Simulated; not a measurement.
Input file for the unnamed code:

Unnamed-code input:
```yaml
crystal:
  lattice:
    - [10.4063439577, 0.0, 0.0]
    - [0.0, 3.6790062204, 0.0]
    - [0.0, 0.0, 3.6795884116]
  atoms:
    - { symbol: Mg, position: [0.1250091709, 0.25, 0.2496255373] }
    - { symbol: Mg, position: [0.3749908291, 0.75, 0.7496255373] }
    - { symbol: Mg, position: [0.8749908291, 0.75, 0.7503744627] }
    - { symbol: Mg, position: [0.6250091709, 0.25, 0.2503744627] }
    - { symbol: S, position: [0.8750058319, 0.25, 0.2502828366] }
    - { symbol: S, position: [0.6249941681, 0.75, 0.7502828366] }
    - { symbol: S, position: [0.1249941681, 0.75, 0.7497171634] }
    - { symbol: S, position: [0.3750058319, 0.25, 0.2497171634] }
kpoints:
  mp_grid: { grid: [3, 8, 8] }
hamiltonian:
  xc: r2scan
  pseudopotentials: { kind: paw }
scf:
  occupations: { method: gaussian, width: 0.01 }
relax:
  f_tol: 0.002
  max_steps: 60
  cell: { stress_tol: 0.015 }
output: { eigenvalues: true }
```

Output (shortened):

```
Relaxation: its limit of steps is 60 (relax.max_steps)
Pseudopotentials: kind: paw
Pseudopotential: Mg, paw, valence charge 10
Pseudopotential: S, paw, valence charge 6
Functional definition: r2SCAN
Crystal: 8 atoms, lattice volume = 140.873 Å³
Basis set: ecut = 500 eV, 3561 PW (Γ), exchange–correlation on 320×108×108 points (64 copies of the dense FFT grid, shifted against one another)
Bands: 40, of which v1, the nominal top of the filled ones, is band 32 counted from 1 (31 counted from 0)
Symmetry: 8 space group operations
Space group: Pnma (ITA 62), of the structure as read, at distance tolerance 5.2e-5 Å
k-points: 50 of 192
PAW frozen core: Mg, regenerated for the run's functional
PAW frozen core: S, regenerated for the run's functional
Initial wavefunctions: pseudopotential atomic-orbital guess
Eigensolver: davidson
Functional: x = r2scan, c = r2scan; τ floored in thin density (d = 2e-4 eV/Å³)
all-band conjugate gradients solve this SCF's bands
SCF 1 converged in 6 iterations: F = -11342.304557 eV  dr2 = 3.88e-8
relax step   1: F+E_penalty+E_count = -11342.30455725 eV  Δ(F+E_penalty+E_count) = +0.000e0 eV  max|allowed force component| = 1.817e-3 eV/Å  Δτ_max = 0.0000 Å  P = -0.008 GPa  Ω = 140.873 Å³  (6 SCF iters, dr2 threshold 1.00e-7 eV, accepted)
density extrapolation: transplant  |δρ|_rms = 3.623e-2 e/Å³  SAD shift = 9.202e-3 e/Å³
Crystal: 8 atoms, lattice volume = 140.859 Å³
Initial density: handed on by an earlier stage of this run
Initial wavefunctions: those handed on with the density
the search or the solves at the SCF's close seem to have found levels that the self-consistency loop had missed (the run counts 1) …
SCF 2 converged in 5 iterations: F = -11342.304563 eV  dr2 = 5.88e-10
relax step   2: F+E_penalty+E_count = -11342.30456266 eV  Δ(F+E_penalty+E_count) = -5.409e-6 eV  max|allowed force component| = 2.868e-3 eV/Å  Δτ_max = 0.0020 Å  P =  0.000 GPa  Ω = 140.859 Å³  energy of the carried Pulay correction = +2.507e-6 eV  (5 SCF …
density extrapolation: transplant  |δρ|_rms = 3.623e-2 e/Å³  SAD shift = 3.590e-3 e/Å³
Crystal: 8 atoms, lattice volume = 140.859 Å³
Basis set: ecut = 500 eV, 3549 PW (Γ), exchange–correlation on 320×108×108 points (64 copies of the dense FFT grid, shifted against one another)
SCF 3 converged in 5 iterations: F = -11342.304569 eV  dr2 = 1.01e-10
relax step   3: F+E_penalty+E_count = -11342.30456860 eV  Δ(F+E_penalty+E_count) = -5.941e-6 eV  max|allowed force component| = 7.325e-4 eV/Å  Δτ_max = 0.0009 Å  P =  0.000 GPa  Ω = 140.859 Å³  energy of the carried Pulay correction = +2.571e-6 eV  (5 SCF …
Crystal: 8 atoms, lattice volume = 140.859 Å³
Initial wavefunctions: pseudopotential atomic-orbital guess (no wavefunctions were taken with the density)
SCF 4 converged in 3 iterations: F = -11342.304565 eV  dr2 = 4.56e-12
relax step   4: F+E_penalty+E_count = -11342.30456511 eV  Δ(F+E_penalty+E_count) = +3.491e-6 eV  max|allowed force component| = 7.285e-4 eV/Å  Δτ_max = 0.0000 Å  P =  0.000 GPa  Ω = 140.859 Å³  stress off target by 9.92e-4 GPa  SCF on the basis re-selected at …
SCF converged after 3 iterations
Stability not checked: this state was not tested for a lower state beside it, because too few of the mixer's solves of this state at the end of the SCF gave a …
Free energy (F): -11342.304565 eV
Harris-Foulkes:  -11342.304565 eV  (|F-HF|=1.82e-12)
Internal energy: -11342.304565 eV  (E = F + TS)
E sigma→0 (E₀):  -11342.304565 eV
Fermi energy:    7.891665 eV
--- Per-component energies (eV) ---
  E_band       = -1397.453933
  E_kinetic    = 739.591518
  E_local      = -6668.431717  (includes V_loc(G=0)·N_el)
  E_nonlocal   = 494.328178
  E_hartree    = 2375.741431
  E_xc         = -482.895348
  E_vxc        = -545.013311  (∫ρ·V_xc dr)
  E_paw        = -3624.968116  (= ΣΔE_a)
  E_vpaw       = -197.353155  (= ΣTr[D̂ρ^β])
  E_aug_tail   = -0.000004  (compensation charges beyond the density's cutoff)
  E_vtau       = 27.941695  (kinetic-family band-sum trace: ∫τ·v_τ [+ j·A + Jᵃ·Aᵃ] dr)
  E_ewald      = -4175.126607
  E_core_change = -0.543900  (= ΣΔE_core)
  E_smearing   =  0.000000  (= −TS)
  E_closure    =  0.000000  (closes the sum)
  Σ components = -11342.304565   (vs F -11342.304565, Δ=0.00e0)
--- Forces (eV/Å), atoms counted from 1 ---
  atom   1  Mg    -0.00008777     0.00000000     0.00066840
  atom   2  Mg     0.00008777     0.00000000     0.00066840
  atom   3  Mg     0.00008777     0.00000000    -0.00066840
  atom   4  Mg    -0.00008777     0.00000000    -0.00066840
  atom   5  S      0.00005529     0.00000000     0.00072848
  atom   6  S     -0.00005529     0.00000000     0.00072848
  atom   7  S     -0.00005529     0.00000000    -0.00072848
  atom   8  S      0.00005529     0.00000000    -0.00072848
  max |Σ_I F_I| component: 0.0 eV/Å
--- Stress (GPa, compression-positive) ---
       -0.000016       0.000000       0.000000
        0.000000       0.000688       0.000000
        0.000000       0.000000      -0.000992
  P = ⅓ Tr σ = -0.0001 GPa (-0.001 kbar)
  The stress holds the Pulay correction. Without it, at fixed plane waves, as pw.x and ABINIT print it: P = -0.0294 GPa
  The stress includes an estimate of the error left by incomplete SCF convergence (largest component 0.0000 GPa).
--- Band table (eV; the first three rows and the last of 50) ---
  k-point 0: bands = ["-71.3901", "-71.3899", "-71.3899", "-71.3897", "-36.4945", "-36.4917", "-36.4917", "-36.4912", "-36.4912", "-36.4900", "-36.4900", "-36.4900", "-36.4900", "-36.4888", "-36.4888", "-36.4887", "-7.0260", "-6.2678", "-6.2677", "-5.3071", …
  k-point 1: bands = ["-71.3901", "-71.3899", "-71.3899", "-71.3897", "-36.4943", "-36.4923", "-36.4923", "-36.4916", "-36.4911", "-36.4899", "-36.4899", "-36.4899", "-36.4899", "-36.4894", "-36.4889", "-36.4888", "-6.9210", "-6.1928", "-6.1928", "-5.2967", …
  k-point 2: bands = ["-71.3900", "-71.3899", "-71.3899", "-71.3897", "-36.4936", "-36.4936", "-36.4936", "-36.4926", "-36.4909", "-36.4907", "-36.4898", "-36.4898", "-36.4897", "-36.4897", "-36.4895", "-36.4889", "-6.6249", "-5.9989", "-5.9989", "-5.3077", …
  k-point 49: bands = ["-71.3897", "-71.3897", "-71.3897", "-71.3897", "-36.4943", "-36.4943", "-36.4937", "-36.4937", "-36.4920", "-36.4920", "-36.4914", "-36.4914", "-36.4913", "-36.4913", "-36.4912", "-36.4912", "-5.2958", "-5.2958", "-5.2727", "-5.2727", …
  band table: 40 of 40 bands, residual norms ≤ 1.0e-3 eV
--- Relaxed structure (3 steps of the walk, 3 accepted, 1 SCFs on fresh bases) ---
  F+E_penalty+E_count = -11342.30456511 eV   max|allowed force component| = 7.285e-4 eV/Å   (the final SCF, on the basis selected at the relaxed cell)
to start a new deck from the relaxed geometry:
  cell:  # Å, volume = 140.8590 Å³
    - [10.406012350779863, 0.0, 0.0]
    - [0.0, 3.6791468331089776, 0.0]
    - [0.0, 0.0, 3.679198072523741]
  atoms:
    - { symbol: Mg, position: [0.12500183178024626, 0.25, 0.24995986047426752] }
    - { symbol: Mg, position: [0.37499816821975374, 0.7500000000000001, 0.7499598604742677] }
    - { symbol: Mg, position: [0.8749981682197536, 0.7500000000000001, 0.7500401395257326] }
    - { symbol: Mg, position: [0.6250018317802463, 0.25, 0.2500401395257326] }
    - { symbol: S, position: [0.8749998736382728, 0.25, 0.24997967923099598] }
    - { symbol: S, position: [0.6250001263617274, 0.7500000000000001, 0.749979679230996] }
    - { symbol: S, position: [0.12500012636172733, 0.7500000000000001, 0.7500203207690043] }
    - { symbol: S, position: [0.37499987363827264, 0.25, 0.2500203207690041] }
```

Cost: around 90 core-seconds (rough) on shared cores.

The r²SCAN relaxation held the starting cell's Pnma symmetry. The relaxed structure is rock salt (Fm-3m) within a small tolerance.

Potentials: the later of the program's two PAW sets.

The unnamed code is a plane-wave DFT program.
